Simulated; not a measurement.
Sn2Au (cubic Laves (MgCu2 type), space group No. 227) at seven volumes, DFT-PBEsol with PAW potentials, scaled uniformly. One row is withheld.

```
V (Å³/atom)  P (GPa)
-----------  -------
22.823             ?
23.575          4.32
24.327          1.96
25.080          0.00
25.832         -1.63
26.585         -3.00
27.337         -4.13
```

Q: Fit the shown pressures and predict the withheld one.

A: Third-order Birch–Murnaghan: P = (3/2)B₀(x^(7/2) − x^(5/2))[1 + (3/4)(B′ − 4)(x − 1)] with x = (V₀/V)^(2/3). Least squares on the six rows gives V₀ = 25.080 Å³/atom, B₀ = 59.63 GPa, B′ = 5.08. At V = 22.823, x = 1.0649 and P = 7.15 GPa. The run itself gave 7.16 GPa.

Space group Fd-3m (cubic Laves (MgCu2 type)). The cell is a constructed one: a structure type filled with these elements; neither database checked (COD, Materials Project) lists it. COD files the formula under space group No. 61. Its standing as an ambient phase is unchecked. The cell was relaxed with PBEsol under the symmetry of its start. At this level the phase is dynamically unstable (imaginary phonons). Spin–orbit coupling is left out wherever it is not named.

Potentials: the earlier of the program's two PAW sets. The files were generated under PBE; for other functionals the program regenerates the frozen cores, and for LDA and PBEsol the local potential too.
